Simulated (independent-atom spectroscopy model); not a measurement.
Simulated for a thin foil from relativistic binary-encounter-Bethe cross sections with tabulated yields, Coster-Kronig feeding and branching; no absorption or detector response. Only a fixed set of main lines is modelled (Kα, Kβ; from Sc Lℓ, Lη, Lα, Lβ1-4,6,15, Lγ1-3; from Gd Mα and Mβ, which are rough), and Siegbahn partners within 80 eV are merged at their weighted mean. Lines under 0.5 % are left out. Conditions: 80 keV beam, spectrum up to 40 keV.

Task: Every element of the compound shows at least one peak. Which elements are present, and in what ratio?

```tsv
energy (keV)	relative intensity
0.743	4.1
0.760	1.0
0.851	54.8
0.868	15.1
0.940	2.9
1.582	100.0
1.633	27.8
2.905	1.0
3.286	27.9
3.487	10.9
3.559	2.8
3.714	3.1
3.922	1.2
4.160	0.54
6.753	2.1
7.472	48.3
7.650	46.3
7.857	0.52
8.265	6.6
8.607	3.7
8.709	19.5
8.847	4.9
9.048	7.9
10.144	3.5
10.490	2.1
24.002	1.8
24.210	3.3
27.263	0.92
```

In this model the signal per atom, relative to the largest, is 0.548 for the peak at 0.851, 1.00 for the peak at 1.582, 0.558 for the peak at 3.286.

Result: Lu₂InNi₂. Assignments: 0.743 Ni Lℓ, 0.760 Ni Lη, 0.851 Ni Lα1,2, 0.868 Ni Lβ1, 0.940 Ni Lβ3,4, 1.582 Lu Mα1,2, 1.633 Lu Mβ, 2.905 In Lℓ, 3.286 In Lα1,2, 3.487 In Lβ1, 3.559 In Lβ3,4, 3.714 In Lβ2,15, 3.922 In Lγ1, 4.160 In Lγ2,3, 6.753 Lu Lℓ, 7.472 Ni Kα1,2, 7.650 Lu Lα1,2, 7.857 Lu Lη, 8.265 Ni Kβ1,3, 8.607 Lu Lβ4, 8.709 Lu Lβ1, 8.847 Lu Lβ3, 9.048 Lu Lβ2,15, 10.144 Lu Lγ1, 10.490 Lu Lγ2,3, 24.002 In Kα2, 24.210 In Kα1, 27.263 In Kβ1,3. Intensity over signal per atom gives Ni 54.8/0.548 ≈ 100, Lu 100.0/1.00 ≈ 100, In 27.9/0.558 ≈ 50, in the ratio 2 : 2 : 1.
